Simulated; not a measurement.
A run. Input:

Input:
```yaml
crystal:
  lattice:
    - [3.0656095648, 1.7699305074, 3.9645805978]
    - [-3.0656095648, 1.7699305074, 3.9645805978]
    - [0.0, -3.5398610149, 3.9645805978]
  atoms:
    - { symbol: B, position: [0.015091178, 0.015091178, 0.324953163] }
    - { symbol: B, position: [0.984908822, 0.984908822, 0.675046837] }
    - { symbol: B, position: [0.324953163, 0.015091178, 0.015091178] }
    - { symbol: B, position: [0.675046837, 0.984908822, 0.984908822] }
    - { symbol: B, position: [0.015091178, 0.324953163, 0.015091178] }
    - { symbol: B, position: [0.984908822, 0.675046837, 0.984908822] }
    - { symbol: B, position: [0.8217146539, 0.2727876818, 0.8217146539] }
    - { symbol: B, position: [0.1782853461, 0.7272123182, 0.1782853461] }
    - { symbol: B, position: [0.8217146539, 0.8217146539, 0.2727876818] }
    - { symbol: B, position: [0.1782853461, 0.1782853461, 0.7272123182] }
    - { symbol: B, position: [0.2727876818, 0.8217146539, 0.8217146539] }
    - { symbol: B, position: [0.7272123182, 0.1782853461, 0.1782853461] }
    - { symbol: As, position: [0.6003421079, 0.6003421079, 0.6003421079] }
    - { symbol: As, position: [0.3996578921, 0.3996578921, 0.3996578921] }
kpoints:
  mp_grid: { grid: [6, 6, 6] }
hamiltonian:
  xc: r2scan
  pseudopotentials: { paw: { folder: ./paw }, kind: paw }
scf:
  occupations: { method: gaussian, width: 0.01 }
relax:
  f_tol: 0.01
  max_steps: 60
  cell: { stress_tol: 0.03 }
output: { eigenvalues: true }
```

Output (shortened):

```
Pseudopotential: B, paw, valence charge 3
Pseudopotential: As, paw, valence charge 15
Functional definition: r2SCAN
Crystal: 14 atoms, lattice volume = 129.069 Å³
Basis set: ecut = 500 eV, 3285 PW (Γ), exchange–correlation on 160×160×160 points (64 copies of the dense FFT grid, shifted against one another)
Bands: 47, of which v1, the nominal top of the filled ones, is band 33 counted from 1 (32 counted from 0)
Symmetry: 12 space group operations
Space group: R-3m (ITA 166), of the structure as read, at distance tolerance 5.1e-5 Å
k-points: 32 of 216
SCF iter   1: F=—  HF=-11616.552224 eV  |F-HF|=—  |Δ(HF+E_count)|=         —  Δρ=8.69e-2  dr2=2.16e1  dr2_τ=2.27e0  ethr=3.10e-3  ⟨swp⟩=6.1  Hψ=6403  notcnv=0  defer=59
preconditioner: auto → Resta (q_TF=auto, 2.440 Å⁻¹)
SCF iter   2: F=—  HF=-11611.770750 eV  |F-HF|=—  |Δ(HF+E_count)|=    4.78e0  Δρ=4.54e-2  dr2=5.01e0  dr2_τ=2.81e-2  ethr=3.10e-3  ⟨swp⟩=3.7  Hψ=2847  notcnv=0  defer=253
SCF iter   3: F=—  HF=-11610.773366 eV  |F-HF|=—  |Δ(HF+E_count)|=   9.97e-1  Δρ=8.71e-3  dr2=1.09e-1  dr2_τ=3.95e-3  ethr=3.10e-3  ⟨swp⟩=4.3  Hψ=3530  notcnv=0  defer=235
SCF iter   4: F=—  HF=-11610.780758 eV  |F-HF|=—  |Δ(HF+E_count)|=   7.39e-3  Δρ=3.15e-3  dr2=1.72e-2  dr2_τ=2.75e-4  ethr=1.64e-4  ⟨swp⟩=2.7  Hψ=2742  notcnv=0  defer=235
SCF iter   5: F=—  HF=-11610.774678 eV  |F-HF|=—  |Δ(HF+E_count)|=   6.08e-3  Δρ=8.49e-4  dr2=9.70e-4  dr2_τ=6.62e-5  ethr=2.61e-5  ⟨swp⟩=3.0  Hψ=2738  notcnv=0  defer=235
SCF iter   6: F=—  HF=-11610.774971 eV  |F-HF|=—  |Δ(HF+E_count)|=   2.93e-4  Δρ=2.54e-4  dr2=5.56e-5  dr2_τ=3.08e-6  ethr=1.47e-6  ⟨swp⟩=2.0  Hψ=2538  notcnv=0  defer=235
SCF iter   7: F=—  HF=-11610.775003 eV  |F-HF|=—  |Δ(HF+E_count)|=   3.17e-5  Δρ=3.75e-5  dr2=1.21e-6  dr2_τ=3.31e-8  ethr=8.43e-8  ⟨swp⟩=2.0  Hψ=2720  notcnv=0  defer=235
SCF iter   8: F=-11610.775003 eV  HF=-11610.775003 eV  |F-HF|=6.02e-8  |Δ(HF+E_count)|=   4.79e-7  Δρ=4.51e-6  dr2=3.74e-8  dr2_τ=8.39e-10  ethr=1.52e-10  ⟨swp⟩=13.3  Hψ=9096  notcnv=0
SCF 1 converged in 8 iterations: F = -11610.775003 eV  dr2 = 3.74e-8
relax step   1: F+E_penalty+E_count = -11610.77500294 eV  Δ(F+E_penalty+E_count) = +0.000e0 eV  max|allowed force component| = 4.103e-3 eV/Å  Δτ_max = 0.0000 Å  P = +0.003 GPa  Ω = 129.069 Å³  (8 SCF iters, dr2 threshold 1.00e-7 eV, accepted)
Crystal: 14 atoms, lattice volume = 129.069 Å³
iter 1 solved again at ethr=3.73e-7 eV; its pass at ethr=3.10e-3 eV (dr2=2.46e-4 eV) is discarded
SCF iter   1: F=—  HF=-11610.775002 eV  |F-HF|=—  |Δ(HF+E_count)|=         —  Δρ=4.65e-6  dr2=3.83e-8  dr2_τ=8.74e-10  ethr=3.73e-7  ⟨swp⟩=4.3  Hψ=10878  notcnv=0
preconditioner: auto → Resta (q_TF=auto, 2.440 Å⁻¹)
SCF iter   2: F=—  HF=-11610.775003 eV  |F-HF|=—  |Δ(HF+E_count)|=   8.61e-7  Δρ=2.71e-6  dr2=7.90e-9  dr2_τ=2.39e-10  ethr=5.81e-11  ⟨swp⟩=3.0  Hψ=2859  notcnv=0
SCF iter   3: F=—  HF=-11610.775003 eV  |F-HF|=—  |Δ(HF+E_count)|=   2.90e-9  Δρ=1.56e-6  dr2=2.62e-9  dr2_τ=4.30e-11  ethr=1.20e-11  ⟨swp⟩=3.0  Hψ=2551  notcnv=0
SCF iter   4: F=-11610.775003 eV  HF=-11610.775003 eV  |F-HF|=2.55e-11  |Δ(HF+E_count)|=   1.54e-9  Δρ=1.92e-7  dr2=4.99e-11  dr2_τ=1.28e-12  ethr=1.00e-12  ⟨swp⟩=3.3  Hψ=6038  notcnv=0
SCF 2 converged in 4 iterations: F = -11610.775003 eV  dr2 = 4.99e-11
relax step   2: F+E_penalty+E_count = -11610.77500298 eV  Δ(F+E_penalty+E_count) = -4.283e-8 eV  max|allowed force component| = 4.145e-3 eV/Å  Δτ_max = 0.0000 Å  P = +0.003 GPa  Ω = 129.069 Å³  stress off target by 2.86e-2 GPa  SCF on the basis re-selected at …
basis re-selected at this cell: Δ(F+E_penalty+E_count) = -4.283e-8 eV, ΔP = +0.000 GPa vs the last step
the relaxation is at rest under the 12 symmetry operations that the run kept from its start: a minimum is not shown …
SCF converged after 4 iterations
Stability not checked: this state was not tested for a lower state beside it, because too few of the mixer's solves of this state at the end of the SCF gave a …
Free energy (F): -11610.775003 eV
Harris-Foulkes:  -11610.775003 eV  (|F-HF|=2.55e-11)
Internal energy: -11610.775003 eV  (E = F + TS)
E sigma→0 (E₀):  -11610.775003 eV
Fermi energy:    9.546161 eV
--- Per-component energies (eV) ---
  E_band       = -433.234279
  E_kinetic    = 794.943439
  E_local      = -4788.704741  (includes V_loc(G=0)·N_el)
  E_nonlocal   = -693.196267
  E_hartree    = 2581.859686
  E_xc         = -519.057248
  E_vxc        = -660.916740  (∫ρ·V_xc dr)
  E_paw        = -5006.221047  (= ΣΔE_a)
  E_vpaw       = -280.888048  (= ΣTr[D̂ρ^β])
  E_aug_tail   = 0.000043  (compensation charges beyond the density's cutoff)
  E_vtau       = 31.808745  (kinetic-family band-sum trace: ∫τ·v_τ [+ j·A + Jᵃ·Aᵃ] dr)
  E_ewald      = -3977.262773
  E_core_change = -3.136095  (= ΣΔE_core)
  E_smearing   =  0.000000  (= −TS)
  E_closure    =  0.000000  (closes the sum)
  Σ components = -11610.775003   (vs F -11610.775003, Δ=0.00e0)
  [band-id]    e_kinetic+e_local+e_nonlocal+2·e_hartree+e_vxc+e_vpaw+e_augmentation_tail+e_vtau = -433.234195   (vs E_band -433.234279, Δ=8.36e-5)
--- Forces (eV/Å), atoms counted from 1 ---
  atom   1  B      0.00000000    -0.00066124    -0.00375218
  atom   2  B      0.00000000     0.00066124     0.00375218
  atom   3  B      0.00057265     0.00033062    -0.00375218
  atom   4  B     -0.00057265    -0.00033062     0.00375218
  atom   5  B     -0.00057265     0.00033062    -0.00375218
  atom   6  B      0.00057265    -0.00033062     0.00375218
  atom   7  B      0.00328299    -0.00189544     0.00127270
  atom   8  B     -0.00328299     0.00189544    -0.00127270
  atom   9  B      0.00000000     0.00379087     0.00127270
  atom  10  B      0.00000000    -0.00379087    -0.00127270
  atom  11  B     -0.00328299    -0.00189544     0.00127270
  atom  12  B      0.00328299     0.00189544    -0.00127270
  atom  13  As     0.00000000     0.00000000     0.00414450
  atom  14  As     0.00000000     0.00000000    -0.00414450
  max |Σ_I F_I| component: 1.17e-17 eV/Å
--- Stress (GPa, compression-positive) ---
       -0.009687       0.000000       0.000000
        0.000000      -0.009687       0.000000
        0.000000       0.000000       0.028629
  P = ⅓ Tr σ = 0.0031 GPa (0.031 kbar)
--- Band table (eV; the first three rows and the last of 32) ---
  k-point 0: bands = ["-27.4276", "-27.3309", "-27.3309", "-27.2772", "-27.2772", "-27.2704", "-27.2344", "-27.2344", "-27.2293", "-27.2293", "-7.4461", "-4.1793", "-2.5840", "-2.5840", "-2.4000", "-1.2487", "0.2768", "0.2768", "1.5669", "1.5669", "2.1649", …
  k-point 1: bands = ["-27.4276", "-27.3309", "-27.3308", "-27.2773", "-27.2772", "-27.2704", "-27.2345", "-27.2343", "-27.2294", "-27.2292", "-7.3357", "-4.5445", "-2.5882", "-2.5271", "-2.2954", "-1.5087", "0.3797", "0.6160", "1.3175", "1.9122", "2.2725", …
  k-point 2: bands = ["-27.4276", "-27.3311", "-27.3308", "-27.2774", "-27.2771", "-27.2704", "-27.2347", "-27.2339", "-27.2297", "-27.2290", "-7.0423", "-5.2203", "-2.6141", "-2.5931", "-1.9668", "-1.8158", "0.4413", "0.7972", "1.2107", "2.2079", "2.7996", …
  k-point 31: bands = ["-27.4275", "-27.3311", "-27.3311", "-27.2773", "-27.2773", "-27.2705", "-27.2338", "-27.2338", "-27.2296", "-27.2296", "-6.7166", "-4.7192", "-2.8991", "-2.8991", "-2.8249", "-2.7936", "0.0091", "0.0091", "2.4930", "2.4930", "2.9580", …
--- Relaxed structure (1 steps of the walk, 1 accepted, 1 SCFs on fresh bases) ---
  F+E_penalty+E_count = -11610.77500298 eV   max|allowed force component| = 4.145e-3 eV/Å   (the final SCF, on the basis selected at the relaxed cell)
  cell:  # Å, volume = 129.0689 Å³
    - [3.065609564770349, 1.7699305074337857, 3.9645805978074407]
    - [-3.065609564770349, 1.7699305074337857, 3.9645805978074407]
    - [0.0, -3.5398610149175718, 3.964580597785119]
  atoms:
    - { symbol: B, position: [0.015091178000000038, 0.015091178000000038, 0.324953163] }
    - { symbol: B, position: [0.984908822, 0.984908822, 0.6750468370000001] }
    - { symbol: B, position: [0.324953163, 0.015091177999999997, 0.015091177999999983] }
    - { symbol: B, position: [0.6750468370000001, 0.984908822, 0.984908822] }
    - { symbol: B, position: [0.015091177999999997, 0.324953163, 0.015091177999999983] }
    - { symbol: B, position: [0.984908822, 0.6750468370000001, 0.984908822] }
    - { symbol: B, position: [0.8217146539, 0.2727876818, 0.8217146539000001] }
    - { symbol: B, position: [0.17828534610000007, 0.7272123182000001, 0.17828534610000007] }
    - { symbol: B, position: [0.8217146539, 0.8217146539, 0.2727876818] }
    - { symbol: B, position: [0.17828534610000002, 0.17828534610000002, 0.7272123182000001] }
    - { symbol: B, position: [0.2727876818, 0.8217146539, 0.8217146539000001] }
    - { symbol: B, position: [0.7272123182000001, 0.17828534610000007, 0.17828534610000007] }
    - { symbol: As, position: [0.6003421079, 0.6003421079, 0.6003421079000001] }
    - { symbol: As, position: [0.3996578921, 0.3996578921, 0.3996578921000001] }
```

Cost: around 50 core-seconds (rough) on shared cores.

The first step of the workflow began from a Materials Project structure, measured or hypothetical; the Crystallography Open Database copy checked does not list it. Whether it is the stable phase at ambient conditions was not checked. The r²SCAN relaxation kept the symmetry of its start; whether a distortion lowers the energy is not shown. Scalar-relativistic: spin–orbit coupling is off unless named, which matters more the heavier the elements.

Potentials: the earlier of the program's two PAW sets. The files were generated under PBE; for other functionals the program regenerates the frozen cores, and for LDA and PBEsol the local potential too.

The program is a plane-wave DFT code.
